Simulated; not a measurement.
Two-dimensional VSb₂Te₄, first-principles data

VSb2Te4:
```
CELL_PARAMETERS angstrom
      4.25352     0.00000     0.00000
     -2.12676     3.68366     0.00000
      0.00000     0.00000    47.00000
ATOMIC_POSITIONS crystal
  Te 0.00000 0.00000 0.61234
  Sb 0.66667 0.33333 0.42358
  Te 0.66667 0.33333 0.53096
  Sb 0.33333 0.66667 0.57642
  Te 0.33333 0.66667 0.46904
  V  0.00000 0.00000 0.50000
  Te 0.00000 0.00000 0.38766
```
The run is spin-polarised; directions of the spins, atom by atom: 0 0 0 0 0 ↑ 0.
The layer is periodic in x and y and isolated along z.

Method: the unnamed program at the PBE level (PAW). Lattice and atoms are relaxed at this level; other levels are named.

### Structure

```
Property                                     Value
-------------------------------------  -----------
In-plane lattice                       a = 4.254 Å
Distance between the outermost nuclei      10.56 Å
```

### Electronic structure

```
Quantity                Result
--------------------  --------
Electronic character  metallic
Work function          3.88 eV
```

### Magnetism

```
Property                   Value
--------------  ----------------
Magnetic order     ferromagnetic
Net moment      0.43 μB per atom
```

Space group P-3m1 (MnBi2Te4-type). The layer was typed in or built on a layer type; whether it exists free-standing was not checked. The cell was relaxed with PBE under the symmetry of its start; whether a distortion lowers the energy is not shown. Magnetic state: ferromagnetic, the only order run, not a proven ground state. The cell computed holds one magnetic atom, so no antiferromagnetic order was within reach. No Hubbard U is applied. Scalar-relativistic: spin–orbit coupling is off unless named, which matters more the heavier the elements.

Potentials: the later of the program's two PAW sets.
